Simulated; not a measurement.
NbN (rock salt) is sheared across one {100} plane: the third cell vector gains the shift, so faults repeat every 6.6 Å. The cut lies between planes 2.21 Å apart; the cell height is held.

```xyz
6
Lattice="3.1263 0.0000 0.0000 0.0000 3.1263 0.0000 1.5631 1.5631 6.6319" Properties=species:S:1:pos:R:3 pbc="T T T"
N      1.3026     1.3026     5.5266
N      1.3026     1.3026     1.1053
N      2.8658     2.8658     3.3159
Nb     2.8658     2.8658     5.5266
Nb     2.8658     2.8658     1.1053
Nb     1.3026     1.3026     3.3159
```

In-plane vectors a = (3.126, 0.000) Å, b = (0.000, 3.126) Å, area 9.77 Å². The shift is s times the vector a (length 3.126 Å), so s = 1 restores the start. The shift is rigid: no atom relaxes. γ = [E(shift) − E(0)] / area.

All values below come from PBE (plane waves to 420 eV, PAW, scalar-relativistic). k mesh 13×13×13 (Γ-centred), Fermi-Dirac smearing 0.05 eV. Energies are extrapolated to zero smearing. With partly filled bands, the k mesh leaves noise in γ, roughly 0.02 J/m² as judged from a few cases. Faults lie only 6.6 Å apart, and holding the cell height and the atoms raises γ above its relaxed value. NbN is run without spin polarisation. NbN was relaxed with its symmetry unable to fall. This is a high-temperature form of NbN. The zero of γ is zero shift. The last digit holds for this mesh only.

| s | γ (J/m²) |
|---|---|
| 0.000 | 0.00 |
| 0.083 | 0.07 |
| 0.167 | 0.29 |
| 0.250 | 0.80 |
| 0.333 | withheld |
| 0.417 | 2.28 |
| 0.500 | 2.56 |
| 0.583 | 2.28 |
| 0.667 | withheld |
| 0.750 | 0.80 |
| 0.833 | 0.29 |
| 0.917 | 0.07 |

Task: Fit a Fourier form (three harmonics of 1 − cos and sin) to the given rows and predict γ at s = 0.667.

Result: Least squares on the 10 given rows: γ = (1.278)·[1 − cos(2πs)] + (-0.241)·[1 − cos(4πs)], in J/m²; root-mean-square residual 0.013 J/m². At 0.667 the fit gives 1.56 J/m²; the calculation gives 1.58 J/m², so the interpolation is off by -0.02 (-1.3 %). 

(The slope of γ gives the shear force per area between the displaced halves; near zero shift its curvature is an elastic stiffness.)
